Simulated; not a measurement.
# BeCdO2: competing structures

Method: DFT PBE, scalar-relativistic, plane waves, PAW. Settings: cutoff 420 eV, Γ-centred meshes spaced at most about 0.3 Å⁻¹, and about 0.25 Å⁻¹ or finer for metals (2π included), Gaussian smearing. No spin polarisation.

Energies over the elements count from the elements' standard structures at the same level (O₂ as a molecule), with no fitted energy shifts.

Temperature and zero-point effects are left out. The comparison covers the computed candidates alone. Kohn–Sham gaps at this level usually fall short of measured ones. The zero gap of P4/mmm may come from the functional, which often closes small gaps.

Invented guesses were relaxed alike, and ends that match in structure were merged. ΔE counts from the first row. Coordination counts O atoms around Be and Cd (those within 1.25 times the shortest such distance or 1.15 times the sum of covalent radii; a plus sign parts nearer from farther groups; the shortest distance is added where it is long for a bond). The ends were matched against large subsets of the Crystallography Open Database and the Materials Project, so a missing match doesn't prove that a structure is unreported.

| # | reached from | type and space group | atoms | Å³/atom | coordination | ΔE (meV/atom) | gap on mesh (eV) | in databases |
| --- | --- | --- | --- | --- | --- | --- | --- | --- |
| 1 | a cell proposed by chemical analogy | Pna2_1 (No. 33) | 16 | 10.8 | Be 4, Cd 4 | 0 | 1.41 | no match |
| 2 | a cell proposed by chemical analogy | P4_12_12 (No. 92) | 16 | 11.0 | Be 4, Cd 4 | 20 | 1.40 | no match |
| 3 | a cell proposed by chemical analogy | P3_121 (No. 152) | 12 | 10.6 | Be 4, Cd 4+2 | 49 | 1.45 | no match |
| 4 | a known structure type | R-3m (No. 166) | 4 | 9.6 | Be 6 from 2.0 Å, Cd 6 | 488 | 1.06 | - |
| 5 | a known structure type | P4/mmm (No. 123) | 4 | 10.8 | Be 6 from 2.2 Å, Cd 6 | 858 | 0.00 | - |

The lowest: Space group Pna2_1 (No. 33), orthorhombic, a = 5.290 Å, b = 6.463 Å, c = 5.071 Å. Be is surrounded by 4 O at 1.66–1.71 Å; Cd has 4 O at 2.21–2.25 Å; O on its first site is surrounded by 2 Be at 1.69–1.71 Å and 2 Cd at 2.24–2.25 Å; O on its second site is surrounded by 2 Be at 1.66–1.67 Å and 2 Cd at 2.21–2.23 Å. Its energy over the elements is −1.804 eV/atom. Whether it is stable depends on the other phases of the system, which aren't compared here. An observed structure of this formula, if there is one, may be missing.

```
CELL_PARAMETERS angstrom
5.28980 0.00000 0.00000
0.00000 6.46332 0.00000
0.00000 0.00000 5.07097
ATOMIC_POSITIONS crystal
Be 0.43713 0.62503 0.50309
Be 0.93713 0.87497 0.50309
Be 0.56287 0.37498 0.00309
Be 0.06287 0.12502 0.00309
Cd 0.90901 0.37781 0.49673
Cd 0.59099 0.87781 0.99674
Cd 0.40901 0.12219 0.49673
Cd 0.09099 0.62219 0.99674
O 0.12626 0.67150 0.43410
O 0.52859 0.42426 0.32407
O 0.62626 0.82850 0.43410
O 0.02859 0.07574 0.32407
O 0.87374 0.32850 0.93410
O 0.47141 0.57574 0.82407
O 0.37374 0.17150 0.93410
O 0.97141 0.92426 0.82407
```

The second: Space group P4_12_12 (No. 92), tetragonal, a = 5.211 Å, c = 6.500 Å. Around Be lie 4 O at 1.66–1.70 Å; around Cd lie 4 O at 2.19–2.28 Å; around O lie 2 Be at 1.66–1.70 Å and 2 Cd at 2.19–2.28 Å. Counting O atoms around Be and Cd, the first and the second both have Be 4, Cd 4. Cells relaxed within their symmetry can be saddle points.

```
Be Cd O
1.0
     5.21112    0.00000    0.00000
     0.00000    5.21112    0.00000
     0.00000    0.00000    6.49962
Be Cd O
4 4 8
Direct
  0.19424 0.19424 0.00000
  0.69424 0.30576 0.75000
  0.30576 0.69424 0.25000
  0.80576 0.80576 0.50000
  0.30383 0.69617 0.75000
  0.19617 0.19617 0.50000
  0.80383 0.80383 0.00000
  0.69617 0.30383 0.25000
  0.26856 0.37541 0.20057
  0.37541 0.26856 0.79943
  0.87541 0.23144 0.95057
  0.76857 0.12459 0.54943
  0.23144 0.87541 0.04943
  0.12459 0.76857 0.45057
  0.62459 0.73143 0.29943
  0.73143 0.62459 0.70057
```

Some structure types and database cells were kept out of the candidates from the start, so a known form may be missing.
